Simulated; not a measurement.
WO₃ (ReO3 type) was relaxed and computed twice (plane waves, PAW), once with LDA and once with PBEsol.

```json
[
 {"": "cell", "run 1": "a = b = c = 3.7762 Å, α = β = γ = 90.00°", "run 2": "a = 3.799 Å, b = 3.799 Å, c = 3.799 Å, α = 90.00°, β = 90.00°, γ = 90.00°"},
 {"": "gap (eV)", "run 1": "0.55", "run 2": "0.58"},
 {"": "ΔH_f (eV/atom)", "run 1": "-2.22", "run 2": "-2.13"},
 {"": "B₀ by P(V) fit (GPa)", "run 1": "260", "run 2": "247"},
 {"": "K_Hill (GPa)", "run 1": "261", "run 2": "247"},
 {"": "G_Hill (GPa)", "run 1": "136", "run 2": "132"},
 {"": "ε∞", "run 1": "9.23", "run 2": "9.25"},
 {"": "Θ_D (K)", "run 1": "607", "run 2": "600"}
]
```

Q: Which run used which functional?

A: Run 1 is LDA, run 2 is PBEsol.

Standing as an ambient phase not checked: WO3, ReO3 type. Unstable at this level: WO3, ReO3 type with LDA. All cells were relaxed under the symmetry of their starts (and spin orders); stability against distortions was not tested throughout. Rows with no word on spin ran without spin polarisation. Spin–orbit coupling is left out wherever it is not named.

Potentials: the later of the program's two PAW sets.

The program is a plane-wave DFT code.

Formation energies count from the lowest solids of the elements computed at the same level, not from gases.
